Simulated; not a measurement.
## How far is this Zn₃BH₃ from the hull?

These are results of DFT PBE, scalar-relativistic, plane waves, PAW, not measurements. Settings: cutoff 420 eV, Γ-centred meshes spaced at most about 0.3 Å⁻¹, and about 0.25 Å⁻¹ or finer for metals (2π included), Gaussian smearing. No spin polarisation.

Formation energies are uncorrected and refer to the elements' standard structures at the same level (H₂ as a molecule).

All energies are static (0 K, no zero-point motion). No dispersion correction is applied, so the spacing and binding between layers, chains or molecules are poorly described (B5H9 I4mm). With hydrogen, zero-point motion can shift formation energies by some tens of meV/atom.

The competitors are the elements and 3 reference phases of this chemical system (from databases or known types: B5H9, BH3, ZnB2H8), relaxed at the same level; some compounds that the Crystallography Open Database lists (B3H4, B3H5) aren't among them, so the margin is a lower bound.

The candidate was reached from: random cell.

```xyz
7
Lattice="2.9981 0.0000 0.0000 -1.4991 2.5964 0.0000 0.0000 0.0000 9.9915" Properties=species:S:1:pos:R:3 pbc="T T T"
Zn    0.0000    0.0000    2.0323
Zn    0.0000    0.0000    7.9592
Zn    0.0000    0.0000    4.9958
B     0.0000    0.0000    0.0000
H     0.0000    1.7310    7.1377
H     0.0000    1.7310    2.8538
H     1.4991    0.8655    4.9958
```

Q: Into what would it decompose?

A: Its formation energy is 0.669 eV/atom. The lowest competing mixture at this composition is this:

```tsv
phase	space group	source	share of atoms	ΔE_f (eV/atom)
Zn	-	element	0.3896	-0.0039
B5H9	I4mm (No. 107)	COD	0.1818	-0.055
ZnB2H8	I4_122 (No. 98)	Materials Project	0.4286	-0.047
```

The lowest database cell of Zn (-0.0039) lies slightly below the reference, hence the non-zero entry.

The mixture lies at -0.032 eV/atom, and the candidate lies at least 0.70 eV/atom above it. The candidate matches no cell in the subsets of the Crystallography Open Database and the Materials Project at hand. The margin is far too high for a likely synthesis.
